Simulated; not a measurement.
## NbAgSe₂O₇ and a variant

Base: a refined structure from the COD, its atoms then relaxed with PBE in this cell.

```
CELL_PARAMETERS angstrom
5.40650 -3.89600 0.00000
5.40650 3.89600 0.00000
0.00000 0.00000 7.36300
ATOMIC_POSITIONS crystal
Nb 0.00000 0.00000 0.50000
Nb 0.00000 0.00000 0.00000
Ag 0.50000 0.50000 0.00000
Ag 0.50000 0.50000 0.50000
Se 0.52405 0.05340 0.25000
Se 0.47595 0.94660 0.75000
Se 0.05340 0.52405 0.75000
Se 0.94660 0.47595 0.25000
O 0.39391 0.31528 0.25000
O 0.60609 0.68472 0.75000
O 0.31528 0.39391 0.75000
O 0.68472 0.60609 0.25000
O 0.69763 0.03983 0.43526
O 0.30237 0.96017 0.93526
O 0.03983 0.69763 0.56474
O 0.96017 0.30237 0.06474
O 0.30237 0.96017 0.56474
O 0.69763 0.03983 0.06474
O 0.96017 0.30237 0.43526
O 0.03983 0.69763 0.93526
O 0.92020 0.07980 0.75000
O 0.07980 0.92020 0.25000
```

Sites (sets of like atoms) are named by element and the number of their first atom in this list.

Computed with an electronic-structure code: DFT, PBE, plane waves and PAW, scalar-relativistic, 420 eV cutoff, Γ-centred 4×4×3 k-points, Fermi–Dirac smearing 0.02 eV.

(1) Variant: atom 8 (Se) moved by 0.15 Å along (0.000, 0.000, 0.150) Å. What happens to the gradients (10²¹ V/m²)?

## Answers

(1) 

| site | atoms | V_zz base | η base | V_zz variant | η variant |
| --- | --- | --- | --- | --- | --- |
| Nb1 | 1 | -11.70 | 0.03 | -12.58 | 0.11 |
| Nb2 | 2 | -11.70 | 0.03 | -10.78 | 0.15 |
| Ag3 | 3 | 11.00 | 0.13 | 10.56 | 0.13 |
| Ag4 | 4 | 11.00 | 0.13 | 11.46 | 0.14 |
| Se5 | 5, 6, 7 | -35.0 | 0.40 | -35.0 | 0.40 |
| Se8 | 8 | -35.0 | 0.40 | -34.4 | 0.42 |
| O12 | 12 | 12.60 | 0.22 | 12.62 | 0.24 |
| O13 | 13 | 12.55 | 0.14 | 12.32 | 0.10 |
| O15 | 15 | 12.55 | 0.14 | 12.13 | 0.17 |
| O16 | 16 | 12.55 | 0.14 | 12.63 | 0.09 |
| O17 | 17 | 12.55 | 0.14 | 12.34 | 0.10 |
| O18 | 18 | 12.55 | 0.14 | 12.76 | 0.18 |
| O19 | 19 | 12.55 | 0.14 | 11.65 | 0.21 |
| O20 | 20 | 12.55 | 0.14 | 12.94 | 0.13 |

The largest change of V_zz is on Nb2, from -11.70 to -10.78. The whole tensor moves most on Se8, by 4.66 along its most changed direction. In per cent, |V_zz| changes by -8 to +8 on Nb, -4 to +4 on Ag, -2 to 0 on Se, -7 to +3 on O (all sites that start above 0.5). The table leaves out 5 of the 19 sites, with |V_zz| up to 12.75; their tensors move by 0.34 at most along any direction. The statements above cover all sites. The number of symmetry-distinct sites goes from 6 to 22.

Without spin–orbit coupling (the program notes it for Ag and Nb) the gradients can shift by some per cent, and by up to a factor of two, as the program warns.
For the variant: The atoms aren't relaxed after the move (largest force 3.6 eV/Å).

Time and hardware: of two timed runs behind this (inputs of 22 atoms), the shorter took 3 min of wall time and the longer 4.6 min, on one thread of AMD EPYC 7R43 (Zen 3). Launch command: `dft run input.yaml --threads 1 --pin off --max-ram 3072MiB --backend cpu --events-out ev --progress --plain --runs-dir out`. The hosts were shared with other jobs. The program was a development build.
